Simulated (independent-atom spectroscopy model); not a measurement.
Electron backscattering and penetration of YCoSi₂

Material: YCoSi₂, density 5.263 g/cm³ (from a DFT-relaxed cell). Monte Carlo simulation with 6000 electron tracks, free-atom Dirac elastic cross sections and the Joy-Luo stopping power; no straggling, secondaries or channelling.

Input settings:

```yaml
task: "sem"
elements: ["Y", "Co", "Si"]
counts: [1, 1, 2]
density: 5.263   # g/cm^3
beam_energy: [10, 30, 50]   # keV
tilt: 0   # deg
```

Beam tilt 0° from the normal.

| beam (keV) | backscatter coefficient | mean exit energy / beam energy | depth holding 99 % of tracks (nm) | median deposition depth (nm) | radius holding 90 % of exits (nm) |
| --- | --- | --- | --- | --- | --- |
| 10 | 0.28 | 0.68 | 550 | 180 | 310 |
| 30 | 0.27 | 0.67 | 3400 | 1100 | 2000 |
| 50 | 0.28 | 0.67 | 8000 | 2500 | 4800 |

Run: 2.9 s of CPU time on 1 thread of Intel(R) Xeon(R) Processor @ 2.60GHz (shared host), peak memory 0.87 GiB.
